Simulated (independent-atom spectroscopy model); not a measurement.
Calculated for a thin film: kinematic factor at the mean atomic weight, Rutherford cross section in the laboratory frame with L'Ecuyer screening, area = atoms × cross section. Energy loss, isotope splitting and nuclear resonances are left out, resolution is ideal, and atoms about as light as the ion give no peak. Conditions: 2 MeV ⁴He ions, scattering angle 160°.

Question: Which composition gives this spectrum?

```
energy (keV)  relative intensity
        1728                15.5
        1857               100.0
```

In this model the signal per atom, relative to the largest, is 0.310 for the peak at 1728, 1.00 for the peak at 1857.

A. BiPd₃
B. Bi₂Pd₅
C. BiPd
D. Bi₂Pd

Answer: D. Assignments: 1728 Pd, 1857 Bi. Intensity over signal per atom gives Pd 15.5/0.310 ≈ 50, Bi 100.0/1.00 ≈ 100, in the ratio 1 : 2.
